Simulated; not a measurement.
MgCdS2:
```
CELL_PARAMETERS angstrom
      4.09389     0.00000     0.00000
     -2.04695     3.54541     0.00000
      0.00000     0.00000     6.62869
ATOMIC_POSITIONS crystal
  Cd 0.33333 0.66667 0.00693
  S  0.33333 0.66667 0.39130
  Mg 0.66667 0.33333 0.50068
  S  0.66667 0.33333 0.87109
```

r²SCAN in a plane-wave PAW code gives a gap of 2.49 eV without spin–orbit coupling, maximum at Γ, minimum at Γ.

Task: What happens when spin–orbit coupling is switched on?

Result: The gap drops by 0.02 eV, to 2.47 eV; minimum at Γ. The maximum lies nominally on the Γ–A line, about 2 % of the way from Γ, but is level with Γ to well under a meV, so the gap stays effectively direct.

Space group P3m1. The start of the workflow was typed in or built on a structure type; neither database checked (COD, Materials Project) lists it. Whether it is the stable phase at ambient conditions was not checked. The r²SCAN relaxation kept the symmetry of its start; its stability against distortions is not shown here. The volume moved by 24 % from the start of the relaxation.

Potentials: the earlier of the program's two PAW sets. The files were generated under PBE; for other functionals the program regenerates the frozen cores, and for LDA and PBEsol the local potential too.
